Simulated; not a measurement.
# WC-type CmAs

Computed with an electronic-structure code (plane waves, PAW, 420 eV cutoff): PBE+U (U_eff = 4 eV on Cm 5f), scalar-relativistic, collinear spin, Γ-centred 8×8×8 mesh, 0.05 eV Gaussian smearing; PAW files: the program's generated set soft_2.

Space group P-6m2 (No. 187). a = 4.113 Å, b = 4.113 Å, c = 3.735 Å, α = 90.00°, β = 90.00°, γ = 120.00°
```csv
atom,site,symmetry,x,y,z
Cm,1a,-6m2,0.0000,0.0000,0.0000
As,1f,-6m2,0.6667,0.3333,0.5000
```

This is a trial structure; measured cells of the compound in the Crystallography Open Database are in space group Fm-3m (rock salt).

Magnetic state: ferromagnetic, site spin moments Cm 6.88; As -0.13 μB.

Task: Which orbitals carry the states at the Fermi level, and how many states are there?

Result: Within 0.1 eV of it: Cm 6d 47 %, As 4p 46 % (shares among the projected shells). The density of states at the Fermi level is about 0.12 states/eV per cell, averaged over 0.3 eV.

Density of states (tetrahedra, averaged over 0.4 eV; states/eV per cell of 2 atoms; energy in eV from the Fermi level; projections on Löwdin-orthogonalised atomic orbitals, summed over sites):

```tsv
E	total	Cm 5f up	Cm 5f down	As 4p	Cm 6d up	Cm 6d down
-5.65	0.1	0.1	0.0	0.0	0.0	0.0
-5.25	17.4	17.2	0.0	0.1	0.1	0.0
-4.85	0.0	0.0	0.0	0.0	0.0	0.0
-4.45	0.0	0.0	0.0	0.0	0.0	0.0
-4.05	0.2	0.0	0.0	0.1	0.0	0.0
-3.65	0.8	0.0	0.0	0.4	0.1	0.1
-3.25	1.8	0.0	0.0	1.0	0.3	0.2
-2.85	1.7	0.0	0.0	1.0	0.2	0.3
-2.45	0.8	0.0	0.0	0.5	0.1	0.1
-2.05	1.3	0.0	0.0	0.8	0.2	0.2
-1.65	1.6	0.0	0.0	1.0	0.3	0.2
-1.25	2.6	0.0	0.0	1.7	0.4	0.3
-0.85	3.1	0.0	0.1	2.0	0.5	0.4
-0.45	1.0	0.0	0.0	0.6	0.2	0.1
-0.05	0.1	0.0	0.0	0.1	0.0	0.0
0.35	0.4	0.0	0.0	0.1	0.3	0.0
0.75	1.4	0.0	0.0	0.2	0.9	0.1
1.15	1.3	0.0	0.0	0.1	0.6	0.4
1.55	1.5	0.0	0.2	0.1	0.1	0.9
1.95	0.7	0.0	0.2	0.0	0.1	0.3
2.35	5.2	0.0	4.2	0.1	0.2	0.5
2.75	10.4	0.0	9.3	0.1	0.5	0.3
3.15	3.8	0.0	2.5	0.1	0.7	0.3
3.55	1.9	0.0	0.1	0.1	1.1	0.1
3.95	1.8	0.0	0.1	0.2	0.7	0.4
4.35	2.6	0.0	0.2	0.3	0.9	0.7
4.75	2.6	0.0	0.2	0.3	0.5	1.0
5.15	1.9	0.0	0.1	0.3	0.5	0.6
5.55	2.2	0.0	0.1	0.4	0.5	0.8
5.95	1.9	0.0	0.0	0.4	0.4	0.6
```

Formal charges Cm³⁺, As³⁻ leave Cm³⁺ with an open 5f⁷ shell. The run still finds no gap: within 0.1 eV of the Fermi level the projected states are 47 % Cm 6d, 46 % As 4p.

Hund's first rule gives Cm³⁺ with 7 f electrons 7 unpaired spins, a spin moment of 7 μB; the run has 6.88 μB on Cm (atomic spheres) and 7.07 f electrons on orthogonalised orbitals. The moment is close to the ion's, so in this run the shell is localised and nearly fully polarised.

No spin–orbit coupling, a notable omission for heavy elements. The run wasn't fully tested for a lower electronic state. Site moments are of spin, integrated over atomic spheres.

Time and hardware: the run behind this (2 atoms in its input, 2 SCF iterations) took 49 s of wall time on 2 threads (processor not recorded). The program was a development build.
